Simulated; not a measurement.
Given:

ScBeNO:
```yaml
crystal:
  lattice:
    - [3.24941, 0.00000, 0.00000]
    - [-1.62470, 2.81407, 0.00000]
    - [0.00000, 0.00000, 4.85319]
  atoms:
    - { symbol: Sc, position: [0.33333, 0.66667, 0.51773] }
    - { symbol: Be, position: [0.66667, 0.33333, 0.98595] }
    - { symbol: O, position: [0.33333, 0.66667, 0.09245] }
    - { symbol: N, position: [0.66667, 0.33333, 0.65386] }
```

This is the PBE+D3(BJ)-relaxed structure.

Task: All from plane-wave PAW PBE+D3(BJ), unless another level is named. Estimate the smallest direct gap on the standard path.

Result: 3.43 eV.

Task: And the formation energy from the elements (no fitted shifts)?

Result: -1.84 eV/atom.

Task: Next, the band gap?

Result: 3.11 eV (indirect).

Space group P3m1. The start of the workflow was typed in or built on a structure type; neither database checked (COD, Materials Project) lists it. Its standing as an ambient phase is unchecked. The PBE+D3(BJ) relaxation kept the symmetry of its start; its stability against distortions is not shown here. The run is not spin-polarised. The volume moved by -22 % from the start of the relaxation. The references are the lowest solids computed at this level, not always the standard phases (solids in place of the gases).

Potentials: the earlier of the program's two PAW sets.
